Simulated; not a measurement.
KBr (rock salt, Fm-3m) at seven volumes, DFT-r²SCAN with PAW potentials, scaled uniformly. One row is withheld.

```tsv
V (Å³/atom)	P (GPa)	gap on the k-mesh (eV)
32.833	?	?
33.915	1.15	5.25
34.998	0.53	5.15
36.080	0.00	5.07
37.163	-0.44	4.98
38.245	-0.80	4.91
39.327	-1.11	4.84
```

Problem. Fit the shown pressures and predict the withheld one.

Solution. P = (3/2)B₀(x^(7/2) − x^(5/2))[1 + (3/4)(B′ − 4)(x − 1)] with x = (V₀/V)^(2/3). Least squares on the six rows gives V₀ = 36.084 Å³/atom, B₀ = 15.9 GPa, B′ = 4.94. At V = 32.833, x = 1.0650 and P = 1.90 GPa. The run itself gave 1.90 GPa.

Problem. Do the same for the gap.

Solution. A parabola in y = ln(V/V₀) gives E_g = 5.06 + (-2.8)y + (2)y² eV; at y = -0.0944 that is 5.35 eV. The run gave 5.35 eV.

The r²SCAN relaxation kept the symmetry of its start; phonons on a q-mesh show no instability. Spin–orbit coupling is left out wherever it is not named.

Potentials: the later of the program's two PAW sets.
